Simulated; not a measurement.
SnSeS:
```cif
data_SSeSn
_chemical_formula_sum 'Sn1 Se1 S1'
_space_group_name_H-M_alt 'P3m1'
_space_group_IT_number 156
_space_group_name_Hall 'P 3 -2"'
_cell_length_a 3.74628
_cell_length_b 3.74628
_cell_length_c 6.14536
_cell_angle_alpha 90.000
_cell_angle_beta 90.000
_cell_angle_gamma 120.000
loop_
_atom_site_label
_atom_site_type_symbol
_atom_site_symmetry_multiplicity
_atom_site_Wyckoff_symbol
_atom_site_fract_x
_atom_site_fract_y
_atom_site_fract_z
_atom_site_occupancy
Sn1 Sn 1 b 0.33333 0.66667 0.00780 1
Se1 Se 1 a 0.00000 0.00000 0.74912 1
S1 S 1 c 0.66667 0.33333 0.24308 1
```

Relaxed with r²SCAN+D4.

### Question
Decompose the optical modes at the zone centre into irreducible representations, and say which are infrared and Raman allowed.

### Answer
Point group 3m: Γ_opt = 2A1 + 2E. Infrared: A1, E. Raman: A1, E.

### Question
Assign frequencies (DFPT, DFT-r²SCAN+D4 with PAW potentials; without the LO–TO term).

### Answer
E 144, E 192, A1 228, A1 318 cm⁻¹.

The workflow started from a Materials Project entry (that database holds measured and hypothetical structures alike); the Crystallography Open Database copy checked does not list it. With Se and S taken as one species the cell has the higher symmetry P-3m1, so it may be an ordered model of a mixed-site phase. Whether it is the stable phase at ambient conditions was not checked. Symmetry was held in the r²SCAN+D4 relaxation; whether a distortion lowers the energy is not shown. Scalar-relativistic: spin–orbit coupling is off unless named, which matters more the heavier the elements.

Potentials: the later of the program's two PAW sets.
